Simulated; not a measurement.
## PaCl₂ in the fluorite structure

Level of theory: DFT, LDA, scalar-relativistic, collinear spin; plane waves to 420 eV with PAW datasets, Γ-centred 8×8×8 mesh, 0.05 eV Gaussian smearing; PAW files: the program's generated set soft_2.

```xyz
3
Lattice="0.0000 3.1971 3.1971 3.1971 0.0000 3.1971 3.1971 3.1971 0.0000" Properties=species:S:1:pos:R:3 pbc="T T T"
Pa    0.0000    0.0000    0.0000
Cl    1.5985    1.5985    1.5985
Cl    4.7956    4.7956    4.7956
```

The structure was built from a prototype; whether the compound forms in it isn't claimed.

Magnetic state: ferromagnetic, site spin moments Pa 0.33 μB.

The run above is the reference. The same cell was run again with other input settings; several of them aren't fit for production, so the rows show the settings' effect and aren't properties of the material.

```tsv
keys changed	outcome	ΔE (meV/atom)	P (GPa)	gap on the mesh (eV)	cell moment (μB)	largest force component (eV/Å)	SCF iterations	rough core-seconds	new warnings
none (reference)	converged	0.0	0.0	metal	0.44	0.000	–	–	–
scf.lower_state_search: "standard"	converged	0.0	0.0	metal	0.44	0.000	20	23	–
scf.n_extra_bands: 8	converged	0.0	0.0	metal	0.44	0.000	19	25	–
```

These changes also left energy (to 0.1 meV/atom), pressure, gap, moment and forces as in the reference: scf.mixing.preconditioner: "local_kerker".

ΔE is the energy with the smearing extrapolated to zero. It is left out where the change alters the Hamiltonian or the spin treatment. The varied runs start from atomic densities (corrected by the program's trained start where that serves), with the default search for lower states unless a row changes it, while the reference went on from a saved state, so a magnet may end in another state whatever the setting.

Q: What happens with these changes: scf.eigensolver.kind: "davidson"; basis.precision: "f64"; scf.occupations.width: 0.05 → null; scf.occupations.method: "gaussian" → "tetrahedron_uncorrected"?

A: outcome converged, ΔE (meV/atom) 5.4, P (GPa) 0.2, gap on the mesh (eV) metal, cell moment (μB) 0.55, largest force component (eV/Å) 0.000, SCF iterations 26, rough core-seconds 40, new warnings band table not solved further.

Q: What happens with these changes: kpoints.mp_grid.grid: [8, 8, 8] → [10, 10, 10]?

A: outcome converged, ΔE (meV/atom) -0.7, P (GPa) -0.2, gap on the mesh (eV) metal, cell moment (μB) 0.00, largest force component (eV/Å) 0.000, SCF iterations 19, rough core-seconds 40, new warnings seeded moment not kept.

1 further run (cut off, refused for memory, with changed atoms or starts, or in doubt) is left out.

Of the reference: Semilocal functionals without a Hubbard U often give a metal, as here, for f-electron compounds that are insulators. For elements this heavy, spin–orbit coupling would shift levels and gaps; it isn't included here. The run wasn't fully tested for a lower electronic state. Site moments are of spin, integrated over atomic spheres. No antiparallel order was tried.

Hardware for the timed runs behind this: 4 threads of Arm Neoverse N1. The hosts were shared with other jobs. The program was a development build.
